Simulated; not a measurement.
Computed with an electronic-structure code, not measured. Plane-wave DFT: an element X is put into a periodic supercell of the crystal below and the atoms relax. X is one of the candidates, and is told by the neutral defect's formation energy over the elements (uncorrected), its moments where the run had spin, and its relaxed neighbours, eight at most.

```
cell
1.0
     4.1613    0.0000    0.0000
    -2.0806    3.6038    0.0000
     0.0000    0.0000    8.3206
Eu P Pd
2 2 2
Direct
  0.0000 0.0000 0.5000
  0.0000 0.0000 0.0000
  0.6667 0.3333 0.2500
  0.3333 0.6667 0.7500
  0.3333 0.6667 0.2500
  0.6667 0.3333 0.7500
```

| quantity | value |
| --- | --- |
| host atoms in supercell | 24 |
| functional | PBE |
| wave cutoff | 420 eV |
| k mesh | 3, 3, 3 |
| k shift | 0, 0, 0 mesh steps |
| gaussian smearing | 0.05 eV |
| start displacement | 0 angstrom |
| electrons started on | no chosen atoms |
| candidate elements | N, Na, Cl, Ca, Y, Bi |
| found formation energy | 1.827 eV |
| found moment change of cell | 1.85 muB |
| found absolute moment of cell | 56.09 muB |
| found largest move from host sites | 0.174 angstrom |
| found added atom moment | 0.11 muB |

```
supercell vector  supercell times a (host cell vectors)  supercell times b (host cell vectors)  supercell times c (host cell vectors)
               A                                      0                                      0                                     -1
               B                                     -2                                      0                                      0
               C                                      2                                      2                                      0
```

| change element | change kind | change place a (host cell vectors) | change place b (host cell vectors) | change place c (host cell vectors) |
| --- | --- | --- | --- | --- |
| X | on Pd | -0.6667 | 0.6667 | -0.75 |

```json
{"found neighbour element": "P", "found neighbour distance (angstrom)": "2.577"}
{"found neighbour element": "P", "found neighbour distance (angstrom)": "2.577"}
{"found neighbour element": "P", "found neighbour distance (angstrom)": "2.577"}
```

**Question.** Which element is X?

**Answer.** Y.

Caveats: 4f shell without a U, which puts 4f levels too near the Fermi level; the atoms kept the symmetry of the start, so a distorted state could lie lower; open f or d shells may hold a state above the lowest; the supercell is small.

Wall time of the runs: PBE cell relaxation (6 atoms), 7.6 s; PBE single point (24 atoms), 11 s; PBE relaxation (24 atoms), 83 s. They ran on 8 threads of AMD EPYC 9R45 (Zen 5). Launch command: `dft run input.yaml --threads 8 --pin off --max-ram 14336MiB --backend cpu --events-out ev --progress --plain --runs-dir out`. The times give a sense of scale, and aren't a controlled comparison. The machines were shared, so the times are rough. The program was a development build.
